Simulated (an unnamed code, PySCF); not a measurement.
A molecule has these computed properties:

- dipole moment (PBE0/def2-TZVPD, PySCF; gas phase, geometry B3LYP-D3(BJ)/def2-SVP) = 0.00 D
- dipole moment (B3LYP/def2-TZVPD, PySCF; gas phase, geometry ωB97X-D3(BJ)/def2-SVP) = 0.00 D
- atomisation energy De (RI-MP2/CBS(def2-TZVPPD,def2-QZVPPD)+[CCSD(T)-MP2]/def2-TZVPPD, the unnamed code; geometry B3LYP-D3(BJ)/def2-TZVP (unnamed code). Frozen core, no spin-orbit coupling) = 94.4 kcal/mol
- orbital gap (PBE/def2-TZVPD, PySCF; gas phase, geometry B3LYP-D3(BJ)/def2-SVP) = 3.50 eV
- highest occupied level (PBE/def2-TZVPD, PySCF; gas phase, geometry B3LYP-D3(BJ)/def2-SVP) = -7.19 eV
- highest occupied level (B3LYP/def2-TZVPD, PySCF; gas phase, geometry ωB97X-D3(BJ)/def2-SVP) = -8.16 eV
- mean static polarisability (PBE0/def2-TZVPD, PySCF; gas phase, geometry B3LYP-D3(BJ)/def2-SVP) = 81.4 bohr³
- highest occupied level (PBE0/def2-TZVPD, PySCF; gas phase, geometry B3LYP-D3(BJ)/def2-SVP) = -8.43 eV
- mean static polarisability (PBE/def2-TZVPD, PySCF; gas phase, geometry B3LYP-D3(BJ)/def2-SVP) = 85.1 bohr³

Q: Identify it.
(A) BrCl (SMILES ClBr)
(B) C2H3Br (SMILES C=CBr)
(C) Cl2Hg (SMILES [Cl][Hg][Cl])
(D) Br2Hg (SMILES [Br][Hg][Br])

A: D, Br2Hg (SMILES [Br][Hg][Br]). The others differ: C2H3Br (SMILES C=CBr) has mean static polarisability 50.0 bohr³ (PBE/def2-TZVPD, PySCF; gas phase, geometry PBE0-D3(BJ)/def2-TZVP) and orbital gap 4.91 eV (PBE/def2-TZVPD, PySCF; gas phase, geometry PBE0-D3(BJ)/def2-TZVP); Cl2Hg (SMILES [Cl][Hg][Cl]) has mean static polarisability 64.6 bohr³ (PBE/def2-TZVPD, PySCF; gas phase, geometry B3LYP-D3(BJ)/def2-TZVP) and orbital gap 4.10 eV (PBE/def2-TZVPD, PySCF; gas phase, geometry B3LYP-D3(BJ)/def2-TZVP); BrCl (SMILES ClBr) has mean static polarisability 39.1 bohr³ (PBE/def2-TZVPD, PySCF; gas phase, geometry B3LYP-D3(BJ)/def2-TZVP) and orbital gap 2.51 eV (PBE/def2-TZVPD, PySCF; gas phase, geometry B3LYP-D3(BJ)/def2-TZVP).
